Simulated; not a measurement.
IrC (zinc blende, F-43m), a = 4.600 Å, b = 4.600 Å, c = 4.600 Å, α = 90.00°, β = 90.00°, γ = 90.00°; the cell used has 2 atoms.

Relaxed with r²SCAN.

Task: Tabulate the valence density and the electron localisation function along the shortest Ir–Ir contact (3.25 Å), plane-wave PAW r²SCAN.

Result: 

| distance from Ir (Å) | density (e/Å³) | ELF |
|---|---|---|
| 0.33 | 8.56 | 0.52 |
| 0.49 | 6.52 | 0.57 |
| 0.65 | 3.97 | 0.53 |
| 0.81 | 1.88 | 0.42 |
| 0.98 | 0.86 | 0.30 |
| 1.14 | 0.53 | 0.26 |
| 1.30 | 0.38 | 0.31 |
| 1.46 | 0.32 | 0.36 |
| 1.63 | 0.31 | 0.38 |
| 1.79 | 0.32 | 0.36 |
| 1.95 | 0.38 | 0.31 |
| 2.11 | 0.53 | 0.26 |
| 2.28 | 0.86 | 0.30 |
| 2.44 | 1.88 | 0.42 |
| 2.60 | 3.97 | 0.53 |
| 2.76 | 6.52 | 0.57 |
| 2.93 | 8.56 | 0.52 |

The density is the valence pseudo-density with augmentation charge, so density and ELF within about 1 Å of a nucleus are not all-electron values.

The start of the workflow was typed in or built on a structure type; neither database checked (COD, Materials Project) lists it. Whether it is the stable phase at ambient conditions was not checked. The cell was relaxed with r²SCAN under the symmetry of its start; whether a distortion lowers the energy is not shown. The run is not spin-polarised. Its formation energy is positive at this level, so the cell may be metastable or incomplete. Spin–orbit coupling is left out wherever it is not named.

Potentials: the earlier of the program's two PAW sets. The files were generated under PBE; for other functionals the program regenerates the frozen cores, and for LDA and PBEsol the local potential too.
